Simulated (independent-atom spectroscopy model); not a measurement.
## X-ray reflectivity of Co / GaAs

Calculated: specular X-ray reflectivity by Parratt recursion with Névot-Croce roughness and Henke factors; no beam divergence or background; θ is the grazing angle of incidence, not 2θ. Photon energy 8047.8 eV; layers from the top.

```
layer  density (g/cm³)  thickness (nm)  roughness of its top (nm)
   Co             7.94            8.37                       0.73
 GaAs             5.32       substrate                       0.27
```

(θ (°), log₁₀ R): (0.100, -0.04), (0.150, -0.06), (0.200, -0.08), (0.250, -0.12), (0.300, -0.20), (0.350, -0.44), (0.400, -0.66), (0.450, -0.93), (0.500, -1.25), (0.550, -1.65), (0.600, -2.11), (0.650, -2.53), (0.700, -2.64), (0.750, -2.56), (0.800, -2.52), (0.850, -2.56), (0.900, -2.67), (0.950, -2.86), (1.000, -3.13), (1.050, -3.51), (1.100, -4.03), (1.150, -4.37), (1.200, -4.10), (1.250, -3.87), (1.300, -3.77), (1.350, -3.77), (1.400, -3.85), (1.450, -4.02), (1.500, -4.28), (1.550, -4.68), (1.600, -5.40), (1.650, -6.85), (1.700, -5.38), (1.750, -4.97), (1.800, -4.81), (1.850, -4.77), (1.900, -4.81), (1.950, -4.93), (2.000, -5.12), (2.050, -5.39), (2.100, -5.70), (2.150, -5.90), (2.200, -5.84), (2.250, -5.70), (2.300, -5.61), (2.350, -5.57), (2.400, -5.60), (2.450, -5.67), (2.500, -5.77), (2.550, -5.90)

The reflectivity stays below one half from 0.35° on. Away from its ends the grid shows 4 minima deeper than 0.02 in log₁₀ R, and log₁₀ R is -5.9 at 2.55°.
